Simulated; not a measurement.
Formation energy of AcRuSi in the BaPtSb-type structure

Computed with an electronic-structure code (plane waves, PAW, 600 eV cutoff): LDA, scalar-relativistic, no spin polarisation, 10×10×8 k-mesh, Gaussian smearing of 0.05 eV. The datasets are the program's generated set soft_2.

The structure was built from a prototype; whether the compound forms in it isn't claimed.

The structure is hexagonal, space group P-6m2 (No. 187). Conventional cell: a = 4.104 Å, b = 4.104 Å, c = 4.540 Å, α = 90.00°, β = 90.00°, γ = 120.00°. Ac (site symmetry -6m2) has 6 Ru at 3.28 Å and 6 Si at 3.28 Å as nearest neighbours. Around Ru (site symmetry -6m2) lie 3 Si at 2.37 Å. Around Si (site symmetry -6m2) lie 3 Ru at 2.37 Å. (Shells end 15 % past the nearest neighbour.)

The elements were computed in their standard states with the same datasets, cutoff and functional (metals past bismuth relaxed, though not below 94.5 % of their measured volumes, the rest of the way estimated from pressure and bulk modulus). Absolute energies hang on the potentials; compare differences alone.

Energy of the relaxed cell (3 atoms, smearing extrapolated to zero): -22044.674 eV. Elements, in eV/atom: Ac -15676.210, Ru -5758.295, Si -608.649.

Question: What is the formation energy?

Answer: [-22044.674 − (1 × -15676.210 + 1 × -5758.295 + 1 × -608.649)] / 3 = -0.51 eV/atom, or -49 kJ per mole of atoms.

The value is for 0 K, without zero-point energy. A negative value shows stability against the elements alone, not against other compounds or structures.

With 41 valence electrons in the calculation's cell and no magnetic order, the bands, two electrons each, can't all be full or empty: band theory demands a metal. (Only strong correlation, outside this picture, could make a Mott insulator of it.)

Scalar-relativistic only: spin–orbit splittings of the heavy atoms' levels are missing. Spin polarisation wasn't tried.

Wall times with 3 atoms in the input, where recorded: LDA fixed-volume relaxation (4 runs), 44 to 52 s each; LDA single point, 59 s. They ran on 4 threads of Arm Neoverse N1. Launch command: `dft run input.yaml --threads 4 --pin off --max-ram 4096MiB --backend cpu --events-out ev --progress --plain --runs-dir out`. The times give a sense of scale, and aren't a controlled comparison. The hosts were shared, and the program was a development build.
